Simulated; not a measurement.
Input file for the program:

Input:
```yaml
crystal:
  lattice:
    - [2.7753199974, 0.0, 0.0]
    - [-1.3876599987, 2.4034976214, 0.0]
    - [0.0, 0.0, 4.4828926992]
  atoms:
    - { symbol: Re, position: [0.3333333333, 0.6666666667, 0.75] }
    - { symbol: Re, position: [0.6666666667, 0.3333333333, 0.25] }
kpoints:
  mp_grid: { grid: [17, 17, 9] }
  band_path:
    path:
      - [[0.0, 0.0, 0.0], [0.5, 0.0, 0.0], [0.3333333333, 0.3333333333, 0.0], [0.0, 0.0, 0.0], [0.0, 0.0, 0.5], [0.5, 0.0, 0.5], [0.3333333333, 0.3333333333, 0.5], [0.0, 0.0, 0.5]]  # Γ-M-K-Γ-A-L-H-A
      - [[0.5, 0.0, 0.5], [0.5, 0.0, 0.0]]  # L-M
      - [[0.3333333333, 0.3333333333, 0.5], [0.3333333333, 0.3333333333, 0.0]]  # H-K
    npoints: 12
basis: { xc_grid: 2 }
hamiltonian:
  xc: pbe
  pseudopotentials: { kind: paw }
scf:
  n_extra_bands: 8
  convergence: { dr2_threshold: 0.0000000001 }
  occupations: { method: gaussian, width: 0.1 }
checkpoint: { write: metal.run }
output:
  forces: true
  stress: true
  eigenvalues: true
  cutoff_correction: 700 eV
  dos:
    e_range: [-15.0, 12.0]
    de: 0.05
    nscf_kmesh: { grid: [26, 26, 14] }
    projected: { site_lists: { cell: [Re] } }
```

Output (shortened):

```
Pseudopotential: Re, paw, valence charge 15
Functional definition: PBE
Crystal: 2 atoms, lattice volume = 29.903 Å³
Basis set: ecut = 420 eV, 579 PW (Γ), exchange–correlation on 40×40×60 points (8 copies of the dense FFT grid, shifted against one another)
Bands: 23, of which v1, the nominal top of the filled ones, is band 15 counted from 1 (14 counted from 0)
Symmetry: 24 space group operations
Space group: P63/mmc (ITA 194), of the structure as read, at distance tolerance 3.1e-5 Å
k-points: 165 of 2601
SCF iter   1: F=—  HF=-21736.155878 eV  |F-HF|=—  |Δ(HF+E_count)|=         —  Δρ=7.76e-3  dr2=6.32e-3  ethr=1.77e-3  ⟨swp⟩=5.1  Hψ=17905  notcnv=0  defer=54
preconditioner: auto → none
SCF iter   2: F=—  HF=-21736.158130 eV  |F-HF|=—  |Δ(HF+E_count)|=   2.25e-3  Δρ=4.66e-3  dr2=2.42e-3  ethr=2.11e-5  ⟨swp⟩=1.1  Hψ=5245  notcnv=0  defer=57
SCF iter   3: F=—  HF=-21736.159224 eV  |F-HF|=—  |Δ(HF+E_count)|=   1.09e-3  Δρ=2.71e-4  dr2=7.79e-6  ethr=8.07e-6  ⟨swp⟩=2.5  Hψ=4473  notcnv=0  defer=57
SCF iter   4: F=—  HF=-21736.159191 eV  |F-HF|=—  |Δ(HF+E_count)|=   3.27e-5  Δρ=5.52e-5  dr2=4.17e-7  ethr=2.60e-8  ⟨swp⟩=2.2  Hψ=5610  notcnv=0  defer=57
SCF iter   5: F=—  HF=-21736.159190 eV  |F-HF|=—  |Δ(HF+E_count)|=   1.22e-6  Δρ=9.53e-6  dr2=1.91e-8  ethr=1.39e-9  ⟨swp⟩=3.0  Hψ=6047  notcnv=0  defer=57
SCF iter   6: F=—  HF=-21736.159190 eV  |F-HF|=—  |Δ(HF+E_count)|=   5.35e-9  Δρ=3.06e-6  dr2=8.40e-10  ethr=6.38e-11  ⟨swp⟩=2.1  Hψ=4547  notcnv=0  defer=57
SCF iter   7: F=-21736.159190 eV  HF=-21736.159190 eV  |F-HF|=1.09e-11  |Δ(HF+E_count)|=  8.00e-11  Δρ=3.35e-7  dr2=1.39e-11  ethr=1.00e-12  ⟨swp⟩=7.4  Hψ=15262  notcnv=0
SCF 1 converged in 7 iterations: F = -21736.159190 eV  dr2 = 1.39e-11
NSCF: frozen V_eff on 111 k-points
NSCF: frozen V_eff on 560 k-points
SCF converged after 7 iterations
Free energy (F): -21736.159190 eV
Harris-Foulkes:  -21736.159190 eV  (|F-HF|=1.09e-11)
Internal energy: -21736.151801 eV  (E = F + TS)
E sigma→0 (E₀):  -21736.155495 eV
Entropy (-TS):   -0.007389 eV (-3.694 meV/atom)
Estimated correction to a cutoff of 700 eV: -0.006908 eV
Fermi energy:    23.536395 eV
--- Per-component energies (eV) ---
  E_band       = -155.689232
  E_kinetic    = 1081.099105
  E_local      = -1541.467059  (includes V_loc(G=0)·N_el)
  E_nonlocal   = 96.829919
  E_hartree    = 551.217440
  E_xc         = -807.719588
  E_vxc        = -607.850951  (∫ρ·V_xc dr)
  E_paw        = -17317.842637  (= ΣΔE_a)
  E_vpaw       = -286.735059  (= ΣTr[D̂ρ^β])
  E_aug_tail   = -0.000151  (compensation charges beyond the density's cutoff)
  E_ewald      = -3798.268830
  E_smearing   = -0.007389  (= −TS)
  E_closure    =  0.000000  (closes the sum)
  Σ components = -21736.159190   (vs F -21736.159190, Δ=0.00e0)
  [band-id]    e_kinetic+e_local+e_nonlocal+2·e_hartree+e_vxc+e_vpaw+e_augmentation_tail = -155.689316   (vs E_band -155.689232, Δ=-8.43e-5)
--- Forces (eV/Å), atoms counted from 1 ---
  atom   1  Re     0.00000000     0.00000000     0.00000000
  atom   2  Re     0.00000000     0.00000000     0.00000000
  max |Σ_I F_I| component: 1.85e-17 eV/Å
--- Stress (GPa, compression-positive) ---
       -0.008575       0.000000       0.000000
        0.000000      -0.008575       0.000000
        0.000000       0.000000       0.002168
  P = ⅓ Tr σ = -0.0050 GPa (-0.050 kbar)
--- Band table (eV; the first three rows and the last of 165) ---
  k-point 0: bands = ["-56.2426", "-56.1279", "-18.7223", "-17.7220", "-17.7220", "-17.5553", "-17.5553", "-17.5357", "13.7897", "17.0329", "22.0074", "22.0113", "22.0113", "22.8281", "22.8281", "23.7407", "23.7407", "24.1166", "26.8493", "26.8493", …
  k-point 1: bands = ["-56.2391", "-56.1314", "-18.6887", "-17.7171", "-17.7171", "-17.5739", "-17.5604", "-17.5604", "13.9358", "17.0390", "21.9204", "21.9394", "21.9394", "22.7370", "22.7370", "23.7021", "23.9453", "23.9453", "26.8654", "26.8654", …
  k-point 2: bands = ["-56.2293", "-56.1414", "-18.5913", "-17.7027", "-17.7027", "-17.6831", "-17.5750", "-17.5750", "14.3573", "17.0212", "21.6900", "21.8182", "21.8182", "22.5071", "22.5071", "22.7712", "24.4499", "24.4499", "26.8526", "26.8526", …
  k-point 164: bands = ["-56.1083", "-56.1070", "-18.4916", "-18.4824", "-18.2502", "-18.1900", "-17.7632", "-17.7522", "18.9197", "19.0595", "19.8583", "20.0645", "21.3891", "21.4391", "23.4873", "23.8777", "26.8190", "26.9451", "32.2115", "32.5295", …
```

Cost: very roughly 20 core-seconds on shared cores.

Space group P6_3/mmc (hcp (Mg type)). The PBE relaxation kept the symmetry of its start. The run is not spin-polarised. Spin–orbit coupling is left out wherever it is not named.

Potentials: the later of the program's two PAW sets.

The program is a plane-wave DFT code.
